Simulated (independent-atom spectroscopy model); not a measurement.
# X-ray reflectivity of GaP / Al / CdTe / Si

Model calculation of the specular X-ray reflectivity by Parratt recursion with Névot-Croce roughness and Henke factors; no beam divergence or background; θ is the grazing angle of incidence, not 2θ. Photon energy 17479.3 eV; layers from the top.

```
layer  density (g/cm³)  thickness (nm)  roughness of its top (nm)
  GaP             3.78              14                       0.72
   Al             2.59              11                       0.92
 CdTe             5.72            6.15                       0.21
   Si             2.33       substrate                       0.99
```

| θ (°) | log₁₀ R |
| --- | --- |
| 0.06 | -0.02 |
| 0.07 | -0.02 |
| 0.08 | -0.03 |
| 0.09 | -0.04 |
| 0.1 | -0.05 |
| 0.11 | -0.08 |
| 0.12 | -0.23 |
| 0.13 | -1.05 |
| 0.14 | -0.40 |
| 0.15 | -0.42 |
| 0.16 | -0.68 |
| 0.17 | -1.36 |
| 0.18 | -1.84 |
| 0.19 | -1.29 |
| 0.2 | -1.19 |
| 0.21 | -1.37 |
| 0.22 | -1.87 |
| 0.23 | -3.13 |
| 0.24 | -2.23 |
| 0.25 | -1.81 |
| 0.26 | -1.73 |
| 0.27 | -1.84 |
| 0.28 | -2.15 |
| 0.29 | -2.75 |
| 0.3 | -4.67 |
| 0.31 | -3.31 |
| 0.32 | -2.90 |
| 0.33 | -2.83 |
| 0.34 | -2.90 |
| 0.35 | -3.01 |
| 0.36 | -3.09 |
| 0.37 | -3.20 |
| 0.38 | -3.42 |
| 0.39 | -3.79 |
| 0.4 | -3.79 |
| 0.41 | -3.41 |
| 0.42 | -3.18 |
| 0.43 | -3.13 |
| 0.44 | -3.24 |
| 0.45 | -3.57 |
| 0.46 | -4.24 |
| 0.47 | -4.21 |
| 0.48 | -3.61 |
| 0.49 | -3.35 |
| 0.5 | -3.28 |
| 0.51 | -3.37 |
| 0.52 | -3.62 |
| 0.53 | -4.12 |
| 0.54 | -5.08 |
| 0.55 | -4.41 |

The reflectivity stays below one half from 0.13° on. Away from its ends the grid shows 7 minima deeper than 0.02 in log₁₀ R, and log₁₀ R is -4.4 at 0.55°.
